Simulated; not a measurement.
## Al$_{3}$Au: what symmetry allows forces and stress to be

```
Al Au
1.0
    -2.04765    2.04765    4.30327
     2.08334   -2.08334    4.33891
     2.10991    2.14560   -4.32109
Al Au
3 1
Direct
  0.67870 0.17870 0.35740
  0.29739 0.79739 0.59477
  0.51076 0.51076 0.02153
  0.01315 0.01315 0.02630
```

These are results of an electronic-structure code, DFT PBEsol, scalar-relativistic, plane waves, PAW, not measurements.

Settings: cutoff 420 eV, Γ-centred mesh 12×12×12 on the computed 4-atom cell, Gaussian smearing of 0.10 eV; no spin polarisation.

This distorted cell has space group C2, with 2 operations.

Question: Without a calculation: in which directions can each atom feel a force?

Answer: A force must be left unchanged by every operation that keeps its atom in place, so it lies in the space that those operations leave fixed. Atoms that the group maps onto each other feel forces of one size.
```
atom site symmetry operations at the site equivalent to atom allowed force (Cartesian)
 Al1              2                       2                   1   along (0.71, 0.71, 0.00)
 Al2              2                       2                   2   along (0.71, 0.71, 0.00)
 Al3              2                       2                   3   along (0.71, 0.71, 0.00)
 Au4              2                       2                   4   along (0.71, 0.71, 0.00)
```

That leaves 4 independent force components of 12, tied by 1 condition that the forces sum to zero, so 3 remain. A relaxation in this cell that keeps the symmetry moves the atoms in these directions alone.

Question: And the stress tensor?

Answer: It must be invariant under the point group, which leaves 4 independent components: xx = yy. Further linear relations between components hold in this frame.

Question: Do the computed values obey this?

Answer: Yes. Forces (eV/Å):
```
Al1  2.178  2.178  0.000
Al2 -2.202 -2.202  0.000
Al3 -0.076 -0.076  0.000
Au4  0.101  0.101  0.000
```

Stress (GPa, compression positive, xx yy zz yz xz xy): -3.59 -3.59 -9.73 -0.20 0.20 7.02. The program imposes the same operations on density, forces and stress, so this confirms the analysis and is no independent test of the calculation.

Spin–orbit coupling is left out, which can shift energies with elements as heavy as these.

Cost: 1 run of about 0.5 core-minutes, on Intel Xeon 6975P-C (Granite Rapids) (shared hosts).